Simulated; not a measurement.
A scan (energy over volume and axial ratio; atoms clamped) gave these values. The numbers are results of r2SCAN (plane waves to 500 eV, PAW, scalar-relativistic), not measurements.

* **Shear modulus C′ = (C11 − C12)/2 (fit, atoms clamped)**: 69 GPa

Question: Of these crystals, all scanned alike, which one is it?
A. BaF₂ (fluorite)
B. HfN (rock salt)
C. Ca₃PN (anti-perovskite)
D. Mo (bcc, W type)

Answer: C, Ca₃PN (anti-perovskite). The others have, for the shear modulus C′ = (C11 − C12)/2: Mo 156 GPa, BaF2 25 GPa, HfN 236 GPa

All were relaxed with their symmetry unable to fall. HfN is run without spin polarisation. Mo is run without spin polarisation. Spin-orbit coupling is left out.

(Under strain, the slope of the energy per volume gives the stress and its curvature an elastic modulus.)
